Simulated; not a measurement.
NbB (CsCl type), relaxed and computed with several functionals (plane waves, PAW).

```csv
functional,a (Å),ΔH_f (eV/atom),B₀ by P(V) fit (GPa)
r²SCAN,2.876,0.19,224
PBE,?,?,?
PBEsol,2.855,0.14,234
```

### Question
Complete the blanks.

### Answer

- PBE, a (Å): 2.879
- PBE, ΔH_f (eV/atom): 0.18
- PBE, B₀ by P(V) fit (GPa): 220

Constructed cells (a structure type filled with these elements, in neither database checked): NbB, CsCl type. Unstable against the elements with all three functionals: NbB, CsCl type. All cells were relaxed under the symmetry of their starts (and spin orders); stability against distortions was not tested throughout. Named crystals with no word on spin ran without spin polarisation. Spin–orbit coupling is left out wherever it is not named.

Potentials: the earlier of the program's two PAW sets. The files were generated under PBE; for other functionals the program regenerates the frozen cores, and for LDA and PBEsol the local potential too.

The program is a plane-wave DFT code.

Formation energies count from the lowest solids of the elements computed at the same level, not from gases.
